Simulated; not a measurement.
MoP₄Si₂:
```
CELL_PARAMETERS angstrom
      3.45211     0.00000     0.00000
     -1.72606     2.98962     0.00000
      0.00000     0.00000    45.00000
ATOMIC_POSITIONS crystal
  P  0.33333 0.66667 0.39682
  Si 0.66667 0.33333 0.41916
  P  0.66667 0.33333 0.46856
  Mo 0.00000 0.00000 0.50000
  P  0.66667 0.33333 0.53144
  Si 0.66667 0.33333 0.58084
  P  0.33333 0.66667 0.60318
```
The layer is periodic in x and y and isolated along z.

In-plane strain on the r²SCAN+D4-relaxed layer, atoms relaxed; r²SCAN+D4 (plane waves, PAW). Band edges on the k-mesh, from the upper vacuum level. Strained cells keep their symmetry and size, so buckling under compression is not allowed; words on stability below refer to the unstrained layer.

```csv
strain x / y (%),ΔE (meV/atom),tension xx (N/m),tension yy (N/m),thickness (Å),VBM (eV),CBM (eV)
-4 / -4,47.6,-13.52,-13.52,9.51,-5.05,-3.98
-2 / -2,?,–,–,?,?,?
-1 / 0,?,?,?,?,?,?
0 / 0,0.0,0.00,0.00,9.29,-5.40,-4.65
1 / 0,1.1,2.31,0.60,9.26,-5.45,-4.73
2 / 2,10.7,5.60,5.60,9.18,-5.59,-4.95
4 / 4,41.4,10.51,10.51,9.09,-5.55,-5.21
```

**Question.** Fill in the entries marked "?".

**Answer.** 
- -2 / -2, ΔE (meV/atom): 11.7
- -2 / -2, thickness (Å): 9.40
- -2 / -2, VBM (eV): -5.21
- -2 / -2, CBM (eV): -4.30
- -1 / 0, ΔE (meV/atom): 1.1
- -1 / 0, tension xx (N/m): -2.45
- -1 / 0, tension yy (N/m): -0.60
- -1 / 0, thickness (Å): 9.31
- -1 / 0, VBM (eV): -5.35
- -1 / 0, CBM (eV): -4.57

Space group P-6m2 (MA2Z4 (prismatic core, outer Z over the empty site)-type). The layer was typed in or built on a layer type; whether it exists free-standing was not checked. The cell was relaxed with r²SCAN+D4 under the symmetry of its start; whether a distortion lowers the energy is not shown. The run is not spin-polarised. Spin–orbit coupling is left out wherever it is not named.

Potentials: the later of the program's two PAW sets.

Edges and masses are those of Kohn–Sham bands, whose gap is no quasiparticle gap.
